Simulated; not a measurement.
Unnamed-code input:

Unnamed-code input:
```yaml
crystal:
  lattice:
    - [3.2162385934, 0.0, 0.0]
    - [-1.6081192967, 2.7853443265, 0.0]
    - [0.0, 0.0, 12.9195867266]
  atoms:
    - { symbol: Sn, position: [0.3333333333, 0.6666666667, 0.75] }
    - { symbol: Sn, position: [0.6666666667, 0.3333333333, 0.25] }
    - { symbol: Mo, position: [0.3333333333, 0.6666666667, 0.0767564174] }
    - { symbol: Mo, position: [0.6666666667, 0.3333333333, 0.5767564174] }
    - { symbol: Mo, position: [0.6666666667, 0.3333333333, 0.9232435826] }
    - { symbol: Mo, position: [0.3333333333, 0.6666666667, 0.4232435826] }
    - { symbol: N, position: [0.0, 0.0, 0.0] }
    - { symbol: N, position: [0.0, 0.0, 0.5] }
kpoints:
  mp_grid: { grid: [15, 15, 4] }
basis: { xc_grid: 2 }
hamiltonian:
  xc: pbesol
  pseudopotentials: { paw: { folder: ./paw }, kind: paw }
scf:
  occupations: { method: gaussian, width: 0.05 }
relax:
  f_tol: 0.002
  max_steps: 60
  cell: { stress_tol: 0.015 }
output: { eigenvalues: true }
```

Output (shortened):

```
Relaxation: its limit of steps is 60 (relax.max_steps)
Pseudopotentials: kind: paw
Pseudopotential: Sn, paw, valence charge 14
Pseudopotential: Mo, paw, valence charge 14
Pseudopotential: N, paw, valence charge 5
Functional definition: PBEsol
Crystal: 8 atoms, lattice volume = 115.738 Å³
Basis set: ecut = 420 eV, 2299 PW (Γ), exchange–correlation on 48×48×180 points (8 copies of the dense FFT grid, shifted against one another)
Bands: 57, of which v1, the nominal top of the filled ones, is band 47 counted from 1 (46 counted from 0)
Symmetry: 24 space group operations
Space group: P63/mmc (ITA 194), of the structure as read, at distance tolerance 4.9e-5 Å
k-points: 81 of 900
PAW frozen core: Sn, regenerated for the run's functional, and the local potential with it
PAW frozen core: Mo, regenerated for the run's functional, and the local potential with it
PAW frozen core: N, regenerated for the run's functional, and the local potential with it
Initial density: superposition of atomic densities (chi_scale 0.1, normalization cell, long waves kept (reshape's long-wave potential 0.50 eV rms))
Initial wavefunctions: pseudopotential atomic-orbital guess
Eigensolver: davidson
Functional: x = pbesol(κ = 0.804, μ = 0.12345679012345678), c = pbesol(β = 0.046)
all-band conjugate gradients solve this SCF's bands
SCF 1 converged in 9 iterations: F = -32247.835887 eV  dr2 = 1.28e-8
relax step   1: F+E_penalty+E_count = -32247.83588659 eV  Δ(F+E_penalty+E_count) = +0.000e0 eV  max|allowed force component| = 7.064e-2 eV/Å  Δτ_max = 0.0000 Å  P = +0.037 GPa  Ω = 115.738 Å³  (9 SCF iters, dr2 threshold 1.00e-7 eV, accepted)
density extrapolation: transplant  |δρ|_rms = 4.320e-2 e/Å³  SAD shift = 1.174e-2 e/Å³
Crystal: 8 atoms, lattice volume = 116.152 Å³
Initial density: handed on by an earlier stage of this run
Initial wavefunctions: those handed on with the density
SCF 2 converged in 6 iterations: F = -32247.835526 eV  dr2 = 4.37e-9
relax step   2: F+E_penalty+E_count = -32247.83552644 eV  Δ(F+E_penalty+E_count) = +3.602e-4 eV  max|allowed force component| = 4.024e-2 eV/Å  Δτ_max = 0.0059 Å  P = -0.348 GPa  Ω = 116.152 Å³  energy of the carried Pulay correction = -2.747e-4 eV  (6 SCF …
density extrapolation: transplant  |δρ|_rms = 4.316e-2 e/Å³  SAD shift = 5.714e-3 e/Å³
Crystal: 8 atoms, lattice volume = 115.852 Å³
SCF 3 converged in 8 iterations: F = -32247.836287 eV  dr2 = 4.27e-12
relax step   3: F+E_penalty+E_count = -32247.83628696 eV  Δ(F+E_penalty+E_count) = -4.004e-4 eV  max|allowed force component| = 3.972e-3 eV/Å  Δτ_max = 0.0033 Å  P = +0.054 GPa  Ω = 115.852 Å³  energy of the carried Pulay correction = -7.553e-5 eV  (8 SCF iters, accepted)
density extrapolation: transplant  |δρ|_rms = 4.321e-2 e/Å³  SAD shift = 3.389e-4 e/Å³
Crystal: 8 atoms, lattice volume = 115.886 Å³
SCF 4 converged in 6 iterations: F = -32247.836268 eV  dr2 = 3.10e-12
relax step   4: F+E_penalty+E_count = -32247.83626812 eV  Δ(F+E_penalty+E_count) = +1.884e-5 eV  max|allowed force component| = 1.061e-3 eV/Å  Δτ_max = 0.0000 Å  P = -0.018 GPa  Ω = 115.886 Å³  energy of the carried Pulay correction = -9.844e-5 eV  (6 SCF …
density extrapolation: transplant  |δρ|_rms = 4.320e-2 e/Å³  SAD shift = 9.325e-5 e/Å³
Crystal: 8 atoms, lattice volume = 115.877 Å³
SCF 5 converged in 8 iterations: F = -32247.836275 eV  dr2 = 1.40e-14
relax step   5: F+E_penalty+E_count = -32247.83627452 eV  Δ(F+E_penalty+E_count) = -6.394e-6 eV  max|allowed force component| = 5.623e-7 eV/Å  Δτ_max = 0.0000 Å  P =  0.000 GPa  Ω = 115.877 Å³  energy of the carried Pulay correction = -9.262e-5 eV  (8 SCF …
Crystal: 8 atoms, lattice volume = 115.877 Å³
Initial wavefunctions: pseudopotential atomic-orbital guess (no wavefunctions were taken with the density)
SCF 6 converged in 8 iterations: F = -32247.836371 eV  dr2 = 2.30e-15
relax step   6: F+E_penalty+E_count = -32247.83637067 eV  Δ(F+E_penalty+E_count) = -9.615e-5 eV  max|allowed force component| = 2.497e-6 eV/Å  Δτ_max = 0.0000 Å  P = +0.001 GPa  Ω = 115.877 Å³  stress off target by 2.19e-3 GPa  SCF on the basis re-selected at …
SCF converged after 8 iterations
Stability not checked: this state was not tested for a lower state beside it, because too few of the mixer's solves of this state at the end of the SCF gave a …
Free energy (F): -32247.836371 eV
Harris-Foulkes:  -32247.836371 eV  (|F-HF|=0.00e0)
Internal energy: -32247.828300 eV  (E = F + TS)
E sigma→0 (E₀):  -32247.832335 eV
Entropy (-TS):   -0.008070 eV (-1.009 meV/atom)
Fermi energy:    18.414549 eV
--- Per-component energies (eV) ---
  E_band       = -278.406184
  E_kinetic    = 2294.944677
  E_local      = -5601.833996  (includes V_loc(G=0)·N_el)
  E_nonlocal   = 972.005854
  E_hartree    = 2291.629864
  E_xc         = -1070.709521
  E_vxc        = -1191.541166  (∫ρ·V_xc dr)
  E_paw        = -21459.015035  (= ΣΔE_a)
  E_vpaw       = -1335.243811  (= ΣTr[D̂ρ^β])
  E_aug_tail   = 0.002531  (compensation charges beyond the density's cutoff)
  E_ewald      = -9676.315750
  E_core_change = 1.463076  (= ΣΔE_core)
  E_smearing   = -0.008070  (= −TS)
  E_closure    =  0.000000  (closes the sum)
  Σ components = -32247.836371   (vs F -32247.836371, Δ=0.00e0)
--- Forces (eV/Å), atoms counted from 1 ---
  atom   1  Sn     0.00000000     0.00000000     0.00000000
  atom   2  Sn     0.00000000     0.00000000     0.00000000
  atom   3  Mo     0.00000000     0.00000000    -0.00000250
  atom   4  Mo     0.00000000     0.00000000    -0.00000250
  atom   5  Mo     0.00000000     0.00000000     0.00000250
  atom   6  Mo     0.00000000     0.00000000     0.00000250
  atom   7  N      0.00000000     0.00000000     0.00000000
  atom   8  N      0.00000000     0.00000000     0.00000000
  max |Σ_I F_I| component: 1.20e-16 eV/Å
--- Stress (GPa, compression-positive) ---
        0.002193       0.000000       0.000000
        0.000000       0.002193       0.000000
        0.000000       0.000000      -0.001158
  P = ⅓ Tr σ = 0.0011 GPa (0.011 kbar)
  The stress holds the Pulay correction. Without it, at fixed plane waves, as pw.x and ABINIT print it: P = -0.1051 GPa
  The stress includes an estimate of the error left by incomplete SCF convergence (largest component  0.0000 GPa; it does not cover the PAW one-centre terms).
--- Band table (eV; the first three rows and the last of 81) ---
  k-point 0: bands = ["-43.0449", "-43.0447", "-42.8466", "-42.8465", "-17.5423", "-17.5374", "-17.1101", "-17.1101", "-17.1100", "-17.1100", "-16.8994", "-16.8994", "-16.8994", "-16.8994", "-16.7097", "-16.7039", "-3.2258", "-3.2258", "-3.2257", "-3.2257", …
  k-point 1: bands = ["-43.0448", "-43.0448", "-42.8466", "-42.8465", "-17.5416", "-17.5381", "-17.1101", "-17.1101", "-17.1100", "-17.1100", "-16.8994", "-16.8994", "-16.8994", "-16.8994", "-16.7089", "-16.7048", "-3.2258", "-3.2258", "-3.2257", "-3.2257", …
  k-point 2: bands = ["-43.0448", "-43.0448", "-42.8466", "-42.8466", "-17.5398", "-17.5398", "-17.1101", "-17.1101", "-17.1101", "-17.1101", "-16.8994", "-16.8994", "-16.8994", "-16.8994", "-16.7068", "-16.7068", "-3.2258", "-3.2258", "-3.2258", "-3.2258", …
  k-point 80: bands = ["-42.9056", "-42.9056", "-42.9056", "-42.9056", "-17.5560", "-17.5560", "-17.4885", "-17.4885", "-17.4881", "-17.4881", "-17.0312", "-17.0312", "-16.8047", "-16.8047", "-16.8045", "-16.8045", "-3.1293", "-3.1293", "-3.1233", "-3.1233", …
  band table: 57 of 57 bands, residual norms ≤ 1.0e-3 eV
--- Relaxed structure (5 steps of the walk, 4 accepted, 1 SCFs on fresh bases) ---
  F+E_penalty+E_count = -32247.83637067 eV   max|allowed force component| = 2.497e-6 eV/Å   (the final SCF, on the basis selected at the relaxed cell)
to start a new deck from the relaxed geometry:
  cell:  # Å, volume = 115.8775 Å³
    - [3.2178251892281753, 0.0, 0.0]
    - [-1.6089125946140876, 2.7867183588090683, 0.0]
    - [0.0, 0.0, 12.922406730448348]
  atoms:
    - { symbol: Sn, position: [0.3333333333333333, 0.6666666666666666, 0.75] }
    - { symbol: Sn, position: [0.6666666666666666, 0.3333333333333333, 0.24999999999999997] }
    - { symbol: Mo, position: [0.3333333333333333, 0.6666666666666666, 0.07650306365248676] }
    - { symbol: Mo, position: [0.6666666666666666, 0.3333333333333333, 0.5765030636524867] }
    - { symbol: Mo, position: [0.6666666666666666, 0.3333333333333333, 0.9234969363475131] }
    - { symbol: Mo, position: [0.3333333333333333, 0.6666666666666666, 0.4234969363475133] }
    - { symbol: N, position: [0.0, 0.0, 0.0] }
    - { symbol: N, position: [0.0, 0.0, 0.49999999999999994] }
```

Cost: very roughly 3.0 core-minutes on shared cores.

Space group P6_3/mmc. The start of the workflow was typed in or built on a structure type; neither database checked (COD, Materials Project) lists it. Whether it is the stable phase at ambient conditions was not checked. The cell was relaxed with PBEsol under the symmetry of its start; its stability against distortions is not shown here. The run is not spin-polarised. Scalar-relativistic: spin–orbit coupling is off unless named, which matters more the heavier the elements.

Potentials: the earlier of the program's two PAW sets. The files were generated under PBE; for other functionals the program regenerates the frozen cores, and for LDA and PBEsol the local potential too.

The unnamed code is a plane-wave DFT program.
